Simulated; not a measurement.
SiB2W2:
```xyz
5
Lattice="3.1247 0.0000 0.0000 -1.5624 2.7061 0.0000 0.0000 0.0000 6.5973" Properties=species:S:1:pos:R:3 pbc="T T T"
W      0.0000     1.8041     4.7986
W      0.0000     1.8041     1.7987
Si     0.0000     0.0000     0.0000
B      0.0000     0.0000     3.2987
B      1.5624     0.9020     3.2987
```

Relaxed with r²SCAN. Special points in fractions of this cell's reciprocal vectors: Γ (0.000, 0.000, 0.000); M (0.500, 0.000, 0.000); K (0.333, 0.333, 0.000); A (0.000, 0.000, 0.500); L (0.500, 0.000, 0.500); H (0.333, 0.333, 0.500).

Problem. List the band energies nearest the Fermi level at these points for plane-wave PAW r²SCAN.

Solution. In eV from the Fermi level; about four levels below and three above (degenerate sets whole), none deeper than 8.9 eV; points with the same levels are listed once.

| k | below | above |
|---|---|---|
| Γ | -2.64 -2.64 -2.02 -1.87 -1.87 | 0.75 0.75 1.19 |
| M | -4.98 -3.29 -0.52 -0.28 | 1.81 2.03 2.47 |
| K | -5.03 -4.34 -3.97 -2.22 | 0.23 0.36 1.00 |
| A | -2.19 -2.19 -1.76 -0.17 -0.17 | 0.12 1.83 1.83 |
| L | -4.98 -4.89 -3.35 -1.98 | 0.48 1.85 2.20 |
| H | -5.05 -5.04 -4.91 -2.86 | 0.45 2.21 2.32 |

Space group P-6m2. The start of the workflow was typed in or built on a structure type; neither database checked (COD, Materials Project) lists it. Whether it is the stable phase at ambient conditions was not checked. Symmetry was held in the r²SCAN relaxation; its stability against distortions is not shown here. No spin polarisation was allowed. Scalar-relativistic: spin–orbit coupling is off unless named, which matters more the heavier the elements.

Potentials: the earlier of the program's two PAW sets. The files were generated under PBE; for other functionals the program regenerates the frozen cores, and for LDA and PBEsol the local potential too.
